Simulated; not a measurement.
hypothetical AlRu$_{2}$C (space group P6_3/mmc)

```
AlRu2C
1.0
    5.80672     0.00000     0.00000
   -1.45168     2.51438     0.00000
    0.00000     0.00000    13.36697
Al Ru C
4 8 4
Direct
  0.33333   0.33333   0.25000
  0.83333   0.33333   0.25000
  0.16667   0.66667   0.75000
  0.66667   0.66667   0.75000
  0.16667   0.66667   0.40491
  0.66667   0.66667   0.40491
  0.33333   0.33333   0.59509
  0.83333   0.33333   0.59509
  0.33333   0.33333   0.90491
  0.83333   0.33333   0.90491
  0.16667   0.66667   0.09509
  0.66667   0.66667   0.09509
  0.00000   0.00000   0.50000
  0.50000   0.00000   0.50000
  0.00000   0.00000   0.00000
  0.50000   0.00000   0.00000
```

The atoms are displaced by Q × the pattern below (from a DFPT mode at M = (0.5, 0.0, 0.0), largest move 1; Q in Å), at fixed cell. (q is in reciprocal vectors of the primitive cell; the cell shown is doubled to hold the pattern.)

```csv
atom,x,y,z
Al1,0.000,0.000,-0.120
Al2,0.000,0.000,0.120
Al3,0.000,0.000,0.120
Al4,0.000,0.000,-0.120
Ru5,0.043,0.025,-0.011
Ru6,-0.043,-0.025,0.011
Ru7,-0.043,-0.025,0.011
Ru8,0.043,0.025,-0.011
Ru9,0.043,0.025,0.011
Ru10,-0.043,-0.025,-0.011
Ru11,-0.043,-0.025,-0.011
Ru12,0.043,0.025,0.011
C13,0.291,0.168,0.942
C14,-0.291,-0.168,-0.942
C15,-0.291,-0.168,0.942
C16,0.291,0.168,-0.942
```

Computed with PBE (plane waves to 420 eV, PAW, scalar-relativistic). k mesh 9×18×4 (Γ-centred), Fermi-Dirac smearing 0.05 eV. E stands for the smeared free energy. With partly filled bands, energies and forces of such displacements shift with the k mesh and the smearing. AlRu2C is run without spin polarisation. AlRu2C was placed on the given prototype; in this space group it isn't among the measured cells at hand, so it is a hypothetical phase, unless it forms under other conditions. AlRu2C was relaxed with its symmetry unable to fall. ΔE is measured from the undisplaced structure. The last digit holds for this mesh only.

```json
[
 {"Q (Å)": "-0.2800", "ΔE (meV/cell)": "withheld"},
 {"Q (Å)": "-0.2333", "ΔE (meV/cell)": "1075.6"},
 {"Q (Å)": "-0.1867", "ΔE (meV/cell)": "678.8"},
 {"Q (Å)": "-0.1400", "ΔE (meV/cell)": "377.3"},
 {"Q (Å)": "-0.0933", "ΔE (meV/cell)": "166.2"},
 {"Q (Å)": "-0.0467", "ΔE (meV/cell)": "41.3"},
 {"Q (Å)": "0.0000", "ΔE (meV/cell)": "0.0"},
 {"Q (Å)": "0.0467", "ΔE (meV/cell)": "41.3"},
 {"Q (Å)": "0.0933", "ΔE (meV/cell)": "166.2"},
 {"Q (Å)": "0.1400", "ΔE (meV/cell)": "377.3"},
 {"Q (Å)": "0.1867", "ΔE (meV/cell)": "678.8"},
 {"Q (Å)": "0.2333", "ΔE (meV/cell)": "1075.6"},
 {"Q (Å)": "0.2800", "ΔE (meV/cell)": "withheld"}
]
```

**Question.** Fit an even polynomial form (powers 2, 4) to the given rows and predict ΔE at Q = 0.2800.

**Answer.** Least squares on the 11 given rows: ΔE = (18960)·Q² + (14700)·Q⁴, in meV/cell with Q in Å; root-mean-square residual 0.07 meV/cell. At 0.2800 the fit gives 1576.8 meV/cell; the calculation gives 1573.9 meV/cell, so the extrapolation is off by 2.9 (+0.2 %). The quadratic term alone would give 1486.5 meV/cell.

(A displaced cell: forces are minus the slopes of the energy, force constants its curvatures, and phonons follow from these.)
